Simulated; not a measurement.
Ag:
Space group P6/mmm (No. 191); a = b = 5.2637 Å, c = 5.1385 Å, α = β = 90.00°, γ = 120.00°

| atom | site | symmetry | x | y | z |
|---|---|---|---|---|---|
| Ag | 2e | 6mm | 0.0000 | 0.0000 | 0.2530 |
| Ag | 2d | -6m2 | 0.3333 | 0.6667 | 0.5000 |
| Ag | 3f | mmm | 0.0000 | 0.5000 | 0.0000 |

Relaxed at zero pressure with PBEsol (plane waves, PAW).

Task: The volume is raised by 9 % and shape and atoms relax at that volume. What pressure results, and how do the axes share the change?

Result: -7.1 GPa; a 2.9 %, b 2.9 %, c 2.9 %; the energy rises by 39 meV/atom.

Task: Give the new structure.

Result: 
Space group P6/mmm (No. 191); a = 5.4185 Å, b = 5.4185 Å, c = 5.2855 Å, α = 90.00°, β = 90.00°, γ = 120.00°

```
atom  site  symmetry       x       y       z
----  ----  --------  ------  ------  ------
Ag      2e       6mm  0.0000  0.0000  0.2514
Ag      2d      -6m2  0.3333  0.6667  0.5000
Ag      3f       mmm  0.0000  0.5000  0.0000
```

The phase is kept; no other phase was compared at this pressure.

The start of the workflow was typed in or built on a structure type; neither database checked (COD, Materials Project) lists it. It is not the phase usual at ambient conditions (space group No. 225). The cell was relaxed with PBEsol under the symmetry of its start. At this level the phase is mechanically unstable. The run is not spin-polarised. Axis ratios of metals converge slowly with the k-mesh, so a and c are less sure than the volume.

Potentials: the earlier of the program's two PAW sets. The files were generated under PBE; for other functionals the program regenerates the frozen cores, and for LDA and PBEsol the local potential too.
